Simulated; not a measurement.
InAgTe$_{2}$:
```yaml
crystal:
  lattice:
    - [-3.26004, 3.26004, 6.41745]
    - [3.26004, -3.26004, 6.41745]
    - [3.26004, 3.26004, -6.41745]
  atoms:
    - { symbol: In, position: [0.50000, 0.50000, 0.00000] }
    - { symbol: In, position: [0.25000, 0.75000, 0.50000] }
    - { symbol: Te, position: [0.37500, 0.37193, 0.49693] }
    - { symbol: Te, position: [0.62807, 0.12500, 0.00307] }
    - { symbol: Te, position: [0.87500, 0.87807, 0.50307] }
    - { symbol: Te, position: [0.12193, 0.62500, 0.99693] }
    - { symbol: Ag, position: [0.00000, 0.00000, 0.00000] }
    - { symbol: Ag, position: [0.75000, 0.25000, 0.50000] }
```

Relaxed with r²SCAN.

Question: Give the Bader charges and basin volumes of the independent atoms, r²SCAN (plane waves, PAW).

Answer: 

| atom | Bader charge (e) | Bader volume (Å³) |
|---|---|---|
| In1 | +0.84 | 25.1 |
| Te3 | -0.50 | 42.7 |
| Ag7 | +0.16 | 25.9 |

Space group I-42d (chalcopyrite). The cell was relaxed with r²SCAN under the symmetry of its start. The run is not spin-polarised. Scalar-relativistic: spin–orbit coupling is off unless named, which matters more the heavier the elements.

Potentials: the later of the program's two PAW sets.
